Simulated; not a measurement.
Al2O:
```
Al2O
1.0
    0.00000     2.80657     2.80657
    2.80657     0.00000     2.80657
    2.80657     2.80657     0.00000
Al O
2 1
Cartesian
  1.40328   1.40328   1.40328
  4.20985   4.20985   4.20985
  0.00000   0.00000   0.00000
```

This is the PBEsol-relaxed structure.

Question: All from plane-wave PAW PBEsol, unless another level is named. Estimate the electronic character.

Answer: metallic (no gap).

Question: And the formation energy from the elements (no fitted shifts)?

Answer: 100 meV/atom.

Question: And the density of states at the Fermi level?

Answer: 0.74 states/eV per atom (mean over ±0.08 eV).

Space group Fm-3m (anti-fluorite). The start of the workflow was typed in or built on a structure type; the Crystallography Open Database files this formula in space group No. 225, but the cells were not matched. Its standing as an ambient phase is unchecked. The cell was relaxed with PBEsol under the symmetry of its start. At this level the phase is dynamically unstable (imaginary phonons). The references are the lowest solids computed at this level, not always the standard phases (solids in place of the gases).

Potentials: the earlier of the program's two PAW sets. The files were generated under PBE; for other functionals the program regenerates the frozen cores, and for LDA and PBEsol the local potential too.
